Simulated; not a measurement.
## ²⁰⁹Bi NMR of the central transition in Bi4Te3

Cell: a COD entry, ions relaxed with PBE at fixed cell.

Space group R-3m:H (No. 166); a = 4.4510, c = 41.8880 Å, γ = 120.00°.

```
site  Wyckoff  site symmetry       x       y       z
 Bi1       6c             3m  0.0000  0.0000  0.7142
 Bi3       6c             3m  0.0000  0.0000  0.1467
 Te5       3a            -3m  0.0000  0.0000  0.0000
 Te6       6c             3m  0.0000  0.0000  0.4219
```

One atom of each set is listed; the run and its k-mesh use a cell of 7 atoms with edges of 14.20, 14.20, 14.20 Å.

All values are calculated (DFT, PBE, plane waves and PAW, scalar-relativistic, 420 eV cutoff, Γ-centred 12×12×12 k-points, Fermi–Dirac smearing 0.05 eV), not measured.

²⁰⁹Bi has I = 9/2 and Q = -516.0 mb (Pyykkö 2018); at 14.1 T its Larmor frequency is ν₀ = 98.2 MHz (from the bare nuclear moment; shielding lowers the observed one by a per cent or two). Only the quadrupole interaction is simulated: positions count from each site's isotropic chemical shift, and shift anisotropy, dipolar and J coupling are left out.

**Question.** What does the ²⁰⁹Bi spectrum (static powder) show for each site?

**Answer.** 

```csv
site,first shell,C_Q (MHz),η,P_Q (MHz),δ_QIS (ppm),breadth (kHz)
Bi1,6 Te at 3.09–3.25 Å,-15.1,0.00,15.1,-33.0,16.9
Bi3,"3 Bi at 3.07 Å, 3 Te at 3.54 Å",-70.0,0.00,70.0,-707,361
```

δ_QIS = −(ν_Q²/30ν₀²)[I(I+1) − 3/4](1 + η²/3) × 10⁶ ppm with ν_Q = 3|C_Q|/[2I(2I−1)]; it falls as 1/B₀² in ppm, and the breadth as 1/B₀ in kHz.

An axis of threefold or higher order runs through Bi1 and Bi3, so V_zz lies along it and η is zero.

Spin–orbit coupling is left out, which by the program's warning shifts gradients at and beside heavy atoms such as Bi by some per cent, and by up to a factor of two. Newer work puts Q(²⁰⁹Bi) near −420 mb, which would lower these couplings by about a fifth. With a gap of 0.17 eV under a smearing of 0.05 eV the band edges are partly filled, so small gradients can hang on the smearing and the k-mesh.

The run behind this (7 atoms in its input) took 9.2 min of wall time on one thread of Intel Xeon Platinum 8259CL (Skylake/Cascade Lake), with a peak memory of 2.4 GiB. The command was `dft run input.yaml --threads 1 --pin off --max-ram 3072MiB --backend cpu --events-out ev --progress --plain --runs-dir out`. The host was shared with other jobs. The program was a development build.
